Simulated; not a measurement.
YOF in space group R-3m (No. 166; Y on 6c, O on 6c, F on 6c) at seven volumes, plane-wave PAW LDA, shape and atoms relaxed at each. One row is withheld.

| V (Å³/atom) | P (GPa) | gap on the k-mesh (eV) |
|---|---|---|
| 11.360 | ? | ? |
| 11.735 | 11.39 | 5.05 |
| 12.109 | 5.23 | 5.01 |
| 12.484 | 0.00 | 4.96 |
| 12.858 | -4.40 | 4.91 |
| 13.233 | -8.05 | 4.87 |
| 13.608 | -10.99 | 4.83 |

Task: Fit the shown pressures and predict the withheld one.

Result: Third-order Birch–Murnaghan: P = (3/2)B₀(x^(7/2) − x^(5/2))[1 + (3/4)(B′ − 4)(x − 1)] with x = (V₀/V)^(2/3). Least squares on the six rows gives V₀ = 12.482 Å³/atom, B₀ = 158.5 GPa, B′ = 5.01. At V = 11.360, x = 1.0648 and P = 18.91 GPa. The run itself gave 18.67 GPa.

Task: Do the same for the gap.

Result: A parabola in y = ln(V/V₀) gives E_g = 4.96 + (-1.5)y + (0)y² eV; at y = -0.0942 that is 5.10 eV. The run gave 5.10 eV.

The first step of the workflow began from a Materials Project structure, measured or hypothetical; the Crystallography Open Database files this formula in space group No. 166, but the cells were not matched. Its standing as an ambient phase is unchecked. The LDA relaxation kept the symmetry of its start; its stability against distortions is not shown here. The run is not spin-polarised. Scalar-relativistic: spin–orbit coupling is off unless named, which matters more the heavier the elements.

Potentials: the earlier of the program's two PAW sets. The files were generated under PBE; for other functionals the program regenerates the frozen cores, and for LDA and PBEsol the local potential too.
